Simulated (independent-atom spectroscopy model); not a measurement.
Calculated for a thin film: kinematic factor at the mean atomic weight, Rutherford cross section in the laboratory frame with L'Ecuyer screening, area = atoms × cross section. Energy loss, isotope splitting and nuclear resonances are left out, resolution is ideal, and atoms about as light as the ion give no peak. Conditions: 2 MeV ⁴He ions, scattering angle 170°.

Q: Which composition gives this spectrum?

```csv
energy (keV),relative intensity
725,1.9
1568,3.3
1854,100.0
```

In this model the signal per atom, relative to the largest, is 0.00833 for the peak at 725, 0.132 for the peak at 1568, 1.00 for the peak at 1854.

A. ZnBi₂O₄
B. Zn₂Bi₂O₉
C. Zn₂Bi₃O₁₀
D. ZnBi₄O₉

A: D. Assignments: 725 O, 1568 Zn, 1854 Bi. Intensity over signal per atom gives O 1.9/0.00833 ≈ 220, Zn 3.3/0.132 ≈ 25, Bi 100.0/1.00 ≈ 100, in the ratio 9 : 1 : 4.
